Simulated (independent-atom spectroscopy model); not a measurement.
**X-ray reflectivity of Si₃N₄ / TaN / NbN / SnO₂ / Si**

Model calculation of the specular X-ray reflectivity by Parratt recursion with Névot-Croce roughness and Henke factors; no beam divergence or background; θ is the grazing angle of incidence, not 2θ. Photon energy 17479.3 eV; layers from the top.

| layer | density (g/cm³) | thickness (nm) | roughness of its top (nm) |
| --- | --- | --- | --- |
| Si₃N₄ | 2.96 | 9.73 | 0.41 |
| TaN | 13.93 | 16.6 | 0.49 |
| NbN | 7.42 | 7.55 | 0.88 |
| SnO₂ | 6.34 | 4.11 | 0.26 |
| Si | 2.33 | substrate | 0.16 |

(θ (°), log₁₀ R): (0.060, 0.00), (0.070, 0.00), (0.080, 0.00), (0.090, -0.01), (0.100, -0.01), (0.110, -0.01), (0.120, -0.02), (0.130, -0.02), (0.140, -0.03), (0.150, -0.05), (0.160, -0.07), (0.170, -0.10), (0.180, -0.13), (0.190, -0.16), (0.200, -0.19), (0.210, -0.22), (0.220, -0.27), (0.230, -0.38), (0.240, -0.61), (0.250, -1.04), (0.260, -1.20), (0.270, -1.09), (0.280, -1.13), (0.290, -1.30), (0.300, -1.54), (0.310, -1.79), (0.320, -2.07), (0.330, -2.48), (0.340, -2.96), (0.350, -2.69), (0.360, -2.24), (0.370, -1.98), (0.380, -1.89), (0.390, -1.93), (0.400, -2.14), (0.410, -2.47), (0.420, -2.63), (0.430, -2.45), (0.440, -2.34), (0.450, -2.40), (0.460, -2.58), (0.470, -2.74), (0.480, -2.70), (0.490, -2.61), (0.500, -2.64), (0.510, -2.80), (0.520, -3.11), (0.530, -3.65), (0.540, -4.95), (0.550, -4.13), (0.560, -3.42), (0.570, -3.09), (0.580, -2.95), (0.590, -2.98), (0.600, -3.16), (0.610, -3.43), (0.620, -3.48), (0.630, -3.28), (0.640, -3.17), (0.650, -3.23)

The reflectivity stays below one half from 0.23° on. Away from its ends the grid shows 6 minima deeper than 0.02 in log₁₀ R, and log₁₀ R is -3.2 at 0.65°.
